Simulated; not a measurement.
The calculation used DFT PBE, scalar-relativistic, plane waves, PAW. All cells share a 420 eV cutoff and Γ-centred k meshes spaced at most about 0.3 Å⁻¹ (about 0.25 or finer for metals, 2π included). No spin polarisation in the final relaxations.

Each of these unrelaxed guesses is relaxed in cell and atoms within its symmetry. A guess keeps its type if space group and coordination stay and the shape of the cell changes little (axis ratios within about 15 %, angles within 6°); the volume may change.

1. ZnCr (collinear spin from parallel moments)

```
Zn Cr
1.0
     2.63587    0.00000    0.00000
    -1.31794    2.28273    0.00000
     0.00000    0.00000    4.56882
Zn Cr
1 1
Direct
  0.33333 0.66667 0.50000
  0.00000 0.00000 0.00000
```

2. Rb2BN

```
Rb B N
1.0
     3.85867    0.00000    0.00000
    -1.92933    3.34171    0.00000
     0.00000    0.00000    7.29549
Rb B N
2 1 1
Direct
  0.33333 0.66667 0.06860
  0.66667 0.33333 0.45749
  0.66667 0.33333 0.98344
  0.00000 0.00000 0.16807
```

3. BaBeC5

```
Ba Be C
1.0
     3.88452    0.00000    0.00000
     0.00000    3.88452    0.00000
     0.00000    0.00000    6.81687
Ba Be C
1 1 5
Direct
  0.00000 0.00000 0.50000
  0.50000 0.50000 0.00000
  0.00000 0.50000 0.29245
  0.00000 0.50000 0.70755
  0.50000 0.00000 0.29245
  0.50000 0.00000 0.70755
  0.00000 0.00000 0.00000
```

4. Ge

```
Ge
1.0
     2.92619    0.00000    0.00000
     1.46310    5.28517    0.00000
     1.46310    0.00000    5.29032
Ge
4
Cartesian
  2.9262 1.3739 0.0000
  3.6577 1.2686 2.6452
  1.4631 3.9112 0.0000
  3.6577 4.0165 2.6452
```

5. RbTe2P3

```
Rb Te P
1.0
     5.04163    0.00000    0.00000
    -2.52081    4.36618    0.00000
     0.00000    0.00000    7.96419
Rb Te P
1 2 3
Direct
  0.00000 0.00000 0.45455
  0.33333 0.66667 0.27703
  0.33333 0.66667 0.73716
  0.66667 0.33333 0.51646
  0.66667 0.33333 0.94773
  0.00000 0.00000 0.06707
```

**Question.** Which guesses survive the relaxation?

**Answer.** Guesses 1 and 4 keep their type.

```csv
guess,kept,start group,end group,V start (Å³/atom),V end,"b/a and c/a, end over start",nearest neighbours start,nearest neighbours end
1,yes,P-6m2,P-6m2,13.7,12.9,"1.00, 0.99","Cr 12, Zn 12","Cr 12, Zn 12"
2,no,P3m1,P3m1,23.5,18.9,"1.00, 1.70","B 6, N 6, Rb 4/6","B 3, N 3, Rb 10/12"
3,no,P4/mmm,P4/mmm,14.7,12.9,"1.00, 0.82","Ba 8, Be 12, C 6/12","Ba 10, Be 8, C 1/8"
4,yes,Fddd,Fddd,20.5,20.0,"1.03, 1.04",Ge 7,Ge 7
5,no,P3m1,P3m1,29.2,30.2,"1.00, 1.50","P 3/7, Rb 7, Te 10","P 1/6, Rb 7, Te 3"
```

Neighbours count within 15 % of an atom's shortest distance; end groups are read at 0.02 Å (0.05 Å in metals).

These runs have no spin–orbit coupling, which can matter for Te. Trial moments died out on the coarse mesh in ZnCr P-6m2; another magnetic start might hold. Cells relaxed within their symmetry can be saddle points.

In counts of neighbours, a slash parts the counts of unlike sites.

Wall times, where recorded: PBE single point (2 atoms), 33 s; PBE cell relaxation (5 runs, 2 to 7 atoms), 2.7 to 20 min each. They ran on one thread of Arm Neoverse N1. Launch command: `dft run input.yaml --threads 1 --pin off --max-ram 2560MiB --backend cpu --events-out ev --progress --plain --runs-dir out`. This isn't a like-for-like benchmark. The hosts were shared with other jobs. The program was a development build.
